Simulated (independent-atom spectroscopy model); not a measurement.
Model calculation of the angle-resolved photoelectron peak ratio of a uniform film on a substrate, with effective attenuation lengths from TPP-2M inelastic mean free paths (nominal band gaps) corrected for elastic scattering by the single-scattering albedo, Dirac-Hartree-Slater cross sections, magic-angle geometry in the dipole approximation. Angles are from the surface normal. Film Ni (8.25 g/cm³) on GaN (6.15 g/cm³), photon energy 1253.6 eV, peaks Ni 2p3/2 (film) and Ga 3p3/2 (substrate).

Attenuation lengths: 0.598 nm for the film peak in the film, 1.42 nm for the substrate peak in the film and 1.76 nm in the substrate.

Q: The model is R = R∞·[1 − exp(−d/(L_f cos θ))]/exp(−d/(L_s cos θ)), with L_f and L_s the lengths of the film and substrate peaks in the film, and R∞ = 4.592 the ratio of the two bulk signals. How thick is the film?

```
emission angle (°)  film/substrate ratio
                 0                  2.60
                10                  2.64
                20                  2.77
                30                  3.00
                40                  3.39
                45                  3.67
                50                  4.03
                55                  4.52
```

A: d = 0.35 nm. At normal emission 1 − exp(−d/L_f) = 0.443 and exp(−d/L_s) = 0.781, which gives R ≈ 2.60.
